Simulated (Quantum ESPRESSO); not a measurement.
Quadrupole interaction in SiF₄ (changed cell)

```yaml
crystal:
  lattice:
    - [-2.64129, 2.64129, 2.64129]
    - [2.64129, -2.64129, 2.64129]
    - [2.64129, 2.64129, -2.64129]
  atoms:
    - { symbol: Si, position: [0.00000, 0.00000, 0.00000] }
    - { symbol: F, position: [0.00000, 0.64876, 0.00000] }
    - { symbol: F, position: [0.35124, 0.35124, 0.35124] }
    - { symbol: F, position: [0.64876, 0.00000, 0.00000] }
    - { symbol: F, position: [0.00000, 0.00000, 0.64876] }
```
The cell was made here from a computed Materials Project entry: F2 and its equivalents moved by 0.04 Å along (-0.58, 0.58, -0.58), space group kept. The parent is SiF4 in I-43m; whether this form has been observed was not checked. Stability against distortions was not tested.

Computed: field gradients by PBE PAW (JTH datasets; density from pw.x of a modified build of Quantum ESPRESSO, gradients reconstructed from it by a script), 22.5 Ha, k-mesh 6×6×6 through Γ.

| site | site symmetry | Vzz (a.u.) | η_Q | ∣C_Q∣ (MHz) |
|---|---|---|---|---|
| Si (atom 1) | -43m | 0 | – | – |
| F (atoms 2, 3, 4, 5) | 3m | 1.442 | 0.00 | – |

Principal values are ordered |Vxx| ≤ |Vyy| ≤ |Vzz|, η = (Vxx − Vyy)/Vzz, and C_Q = eQVzz/h is given by its size. Cores are frozen. Against all-electron runs on small test molecules, this scheme's |Vzz| missed by −6 to +4 % (−29 % in KF) on F. Static lattice: thermal averaging is not included.
